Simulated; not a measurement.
A sheet of FSi$_{2}$ (diamond (111) sheet of 2 buckled silicon bilayers with fluorine on both faces, P-3m1 in the vacuum cell, 6 atoms) under equal strain ε along x and y, atoms relaxed, PBE (plane waves, PAW). Strained cells keep their 6 atoms and symmetry, so the height of the buckling can relax but ripples and other symmetry-lowering distortions can't form; words on stability below refer to the unstrained layer.

| ε (%) | tension xx (N/m) | gap on the k-mesh (eV) |
|---|---|---|
| -4 | -6.28 | 0.95 |
| -2 | -2.93 | 1.11 |
| 0 | -0.01 | 1.13 |
| 2 | 2.48 | 1.13 |
| 4 | ? | ? |

Q: Fit the shown tensions and predict the withheld one.

A: A parabola gives σ = -0.01 + 135.3ε + (-538)ε² N/m, whose slope estimates C11 + C12. At ε = 0.04 that is 4.54 N/m. The run itself gave 4.54 N/m.

Q: Do the same for the gap, with a straight line.

A: E_g = 1.11 + (2.80)ε eV gives 1.22 eV. The run gave 0.89 eV, so a line does not hold over the range.

The layer was typed in or built on a layer type; whether it exists free-standing was not checked. The cell was relaxed with PBE under the symmetry of its start; whether a distortion lowers the energy is not shown.

Potentials: the later of the program's two PAW sets.
